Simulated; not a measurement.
Cs2O:
```xyz
3
Lattice="2.0550 1.1865 6.9268 -2.0550 1.1865 6.9268 0.0000 -2.3729 6.9268" Properties=species:S:1:pos:R:3 pbc="T T T"
Cs     0.0000     0.0000     5.4187
Cs     0.0000     0.0000    15.3617
O      0.0000     0.0000     0.0000
```

Cartesian axes are those of the cell as given.

Problem. Give the high-frequency dielectric tensor and the Born effective charge tensors of the independent atoms from DFPT, the unnamed program at the PBEsol level (PAW).

Solution. 
ε∞:
```
4.78  0.00  0.00
0.00  4.78  0.00
0.00  0.00  4.25
```
Z* of atom 1 (Cs), rows: field, columns: displacement, in e:
```
1.45  0.00  0.00
0.00  1.45  0.00
0.00  0.00  0.85
```
Z* of atom 3 (O), rows: field, columns: displacement, in e:
```
-2.89   0.00   0.00
 0.00  -2.89   0.00
 0.00   0.00  -1.69
```

Static charges for comparison (Bader): Cs1 +0.67, O3 -1.35 e. Born charges measure polarisation by displacement and can exceed these by far.

Space group R-3m. Its axis ratio c/a = 5.06 departs by over 6 % from that of the usual cell of this phase: another minimum, or an error of the functional. The cell was relaxed with PBEsol under the symmetry of its start; whether a distortion lowers the energy is not shown. Spin–orbit coupling is left out wherever it is not named.

Potentials: the later of the program's two PAW sets.
